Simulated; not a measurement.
**Question.** Each is relaxed and computed with an electronic-structure code at the PBEsol level (PAW). Which is the only metal?
A. AlBN2, chalcopyrite
B. BAs, rock salt
C. SiBCN, P3m1 (B on 1b, Si on 1c, C on 1b, N on 1c)
D. MgS, rock salt

**Answer.** B, BAs, rock salt. BAs: metal; AlBN2: gap 2.69 eV (direct); MgS: gap 2.73 eV (indirect); SiBCN: gap 2.40 eV (indirect). Typed or built starts, not in the databases checked: BAs, rock salt; AlBN2, chalcopyrite; SiBCN, P3m1 (B on 1b, Si on 1c, C on 1b, N on 1c). Not the usual ambient phase: BAs, rock salt. Unstable at this level: BAs, rock salt. All cells were relaxed under the symmetry of their starts (and spin orders); stability against distortions was not tested throughout. Scalar-relativistic: spin–orbit coupling is off unless named, which matters more the heavier the elements.

Potentials: the earlier of the program's two PAW sets. The files were generated under PBE; for other functionals the program regenerates the frozen cores, and for LDA and PBEsol the local potential too.
